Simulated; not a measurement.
## Energy landscape of S

11 relaxations of S ended in 8 distinct structures. Calculation: r2SCAN (plane waves to 500 eV, PAW, scalar-relativistic).

```tsv
#	space group	Pearson	type	E − E(lowest) (eV/atom)	V (Å³/atom)	gap (eV, no SOC)	coordination	runs ending here
1	P-1	aP8	–	0.000	27.62	2.29	–	1
2	P4/mmm	tP1	–	0.46	20.93	0.00	–	1
3	P4/mmm	tP1	–	0.61	17.05	0.00	–	4
4	P6₃/mmc	hP4	–	0.83	23.64	0.00	–	1
5	Ia-3d	cI16	–	0.84	20.00	0.00	–	1
6	Fd-3m	cF8	diamond type	1.08	23.87	0.00	S 4 (tetrahedral)	1
7	Pm-3n	cP8	–	1.38	16.28	0.00	–	1
8	Fm-3m	cF4	fcc (Cu type)	1.39	16.02	0.00	S 12 (cuboctahedral)	1
```

Coordination numbers (neighbours up to the widest gap in distance over summed covalent radii, below 1.35; n+m marks a second, longer set). P-1, aP8 is the lowest among the structures listed here.

S is modelled in the triclinic space group P-1 (No. 2), Pearson symbol aP8. Lattice parameters: a = 4.949 Å, b = 5.415 Å, c = 8.549 Å, α = 85.05°, β = 84.39°, γ = 76.18°. S1 on 2i is coordinated by 1 S at 1.997 Å and 1 S at 2.145 Å (bent). S2 on 2i is surrounded by 1 S at 1.998 Å and 1 S at 2.145 Å (bent). S3 on 2i is surrounded by 1 S at 1.997 Å and 1 S at 2.152 Å (bent). S4 on 2i sees 1 S at 1.998 Å and 1 S at 2.153 Å (bent). (Neighbours: up to the widest gap in distance over summed covalent radii, below 1.35, at either atom.)

Probably no minimum, since a slightly shaken restart fell lower: Pm-3n, cP8 (by 1.33 eV/atom, to P1). 4 runs with a doubtful electronic state, a coarser numerical grid, an end not at rest or a source that can't be used are left out; one of them points to a structure below all those listed. 9 generated cells of layers, chains or molecules, poorly bound without dispersion, are left out. Each run could gain symmetry but not lose that of its start, so entries can be saddle points. The element's ambient structure is not among those calculated here. All of these are generated cells (placed on structure types, drawn at random, substituted or restacked) that were not matched to a known phase here. Energies are at zero temperature and pressure, without zero-point motion. No spin polarisation in the result. No dispersion correction is included, so spacings between layers, chains or molecules are soft and tend to come out too large.
